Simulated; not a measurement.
LaN:
```yaml
crystal:
  lattice:
    - [0.00000, 2.77329, 2.77329]
    - [2.77329, 0.00000, 2.77329]
    - [2.77329, 2.77329, 0.00000]
  atoms:
    - { symbol: N, position: [0.25000, 0.25000, 0.25000] }
    - { symbol: La, position: [0.00000, 0.00000, 0.00000] }
```

Relaxed with PBEsol. Special points in fractions of this cell's reciprocal vectors: Γ (0.000, 0.000, 0.000); X (0.500, 0.000, 0.500); U (0.625, 0.250, 0.625); K (0.375, 0.375, 0.750); L (0.500, 0.500, 0.500); W (0.500, 0.250, 0.750).

Task: List the band energies nearest the valence-band maximum at these points for PBEsol (plane waves, PAW).

Result: In eV from the valence-band maximum; about four levels below and three above (degenerate sets whole), none deeper than 8.9 eV; points with the same levels are listed once.

| k | below | above |
|---|---|---|
| Γ | -2.08 -2.08 -2.08 | 1.07 3.85 3.85 3.85 |
| X | -2.69 0.00 0.00 | 2.22 3.31 3.98 |
| U | -2.03 -0.48 -0.33 | 2.05 3.49 3.86 |
| L | -1.47 -1.47 -0.60 | 2.51 3.68 3.75 3.75 |
| W | -1.40 -1.27 -0.29 | 2.35 3.31 3.92 |

Space group F-43m (zinc blende). The start of the workflow was typed in or built on a structure type; neither database checked (COD, Materials Project) lists it. COD files the formula under space group No. 225, so this cell is another polymorph or a model. Whether it is the stable phase at ambient conditions was not checked. The cell was relaxed with PBEsol under the symmetry of its start; phonons on a q-mesh show no instability. Spin–orbit coupling is left out wherever it is not named.

Potentials: the earlier of the program's two PAW sets. The files were generated under PBE; for other functionals the program regenerates the frozen cores, and for LDA and PBEsol the local potential too.
